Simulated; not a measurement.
**TlAt in the CsCl-type structure**

Level of theory: DFT, r²SCAN, scalar-relativistic, no spin polarisation; plane waves to 600 eV with PAW datasets, 6×6×6 k-mesh, Gaussian smearing of 0.05 eV. The datasets are the program's generated set soft_2.

```
CELL_PARAMETERS angstrom
4.32770 0.00000 0.00000
0.00000 4.32770 0.00000
0.00000 0.00000 4.32770
ATOMIC_POSITIONS crystal
Tl 0.00000 0.00000 0.00000
At 0.50000 0.50000 0.50000
```

The structure was built from a prototype; whether the compound forms in it isn't claimed.

Elastic constants come from the stress of slightly strained cells with relaxed atoms, in GPa, Voigt order xx, yy, zz, yz, xz, xy in the Cartesian frame of the vectors above.

```
35.74 10.93 10.93  0.00  0.00  0.00
10.93 35.74 10.93  0.00  0.00  0.00
10.93 10.93 35.74  0.00  0.00  0.00
 0.00  0.00  0.00  5.98  0.00  0.00
 0.00  0.00  0.00  0.00  5.98  0.00
 0.00  0.00  0.00  0.00  0.00  5.98
```

Question: Work out the Voigt, Reuss and Hill moduli.

Answer: Voigt: K = (C11 + C22 + C33 + 2(C12 + C13 + C23))/9 = 19.2 GPa, G = (C11 + C22 + C33 − C12 − C13 − C23 + 3(C44 + C55 + C66))/15 = 8.6 GPa. Reuss, from the compliances S = C⁻¹: K = 19.2 GPa, G = 7.5 GPa. Hill means: K = 19.2 GPa, G = 8.0 GPa.

Question: And Young's modulus, Poisson's ratio, Pugh's ratio and the anisotropy?

Answer: E = 9KG/(3K + G) = 21 GPa, ν = (3K − 2G)/(6K + 2G) = 0.32, K/G = 2.39 (over the 1.75 that Pugh's rule, made for metals, takes as the line between brittle and ductile), universal anisotropy index 5G_V/G_R + K_V/K_R − 6 = 0.67. The eigenvalues of C are 6.0, 6.0, 6.0, 25, 25, 58 GPa, all positive.

Question: What sound velocities and Debye temperature follow for a polycrystal?

Answer: With a density of 8.489 g/cm³ (mean mass 207.2 u, 40.53 Å³/atom), K = 19.20 and G = 8.05 GPa from the unrounded constants, v_l = √((K + 4G/3)/ρ) = 1880 m/s and v_t = √(G/ρ) = 970 m/s. The mean [(1/v_l³ + 2/v_t³)/3]^(−1/3) is 1090 m/s, and θ_D = (ħ/k_B)(6π²/V)^(1/3) v_m ≈ 94 K, with V the volume an atom. This is the low-temperature, elastic estimate.

For a cubic crystal three numbers say it all: C11 = 35.7, C12 = 10.9, C44 = 6.0 GPa. K = (C11 + 2C12)/3 = 19.2 GPa. The two shear moduli are C44 and C′ = (C11 − C12)/2 = 12.4 GPa, so Zener's ratio C44/C′ is 0.48: the crystal is stiffest along ⟨100⟩ and softest along ⟨111⟩. The Cauchy pressure C12 − C44 is 4.9 GPa; pair forces would make it zero if every atom sat on a centre of inversion, as here.

The equation of state, an independent route, gives B0 = 19.1 GPa, against 19.2 GPa here.

Cost: 35 s on 2 threads of Intel(R) Xeon(R) Platinum 8259CL CPU @ 2.50GHz (Skylake/Cascade Lake) (shared host), peak memory 0.83 GiB.

For elements this heavy, spin–orbit coupling would shift levels and gaps; it isn't included here. The cutoff lies a little under the one recommended for one of the datasets.
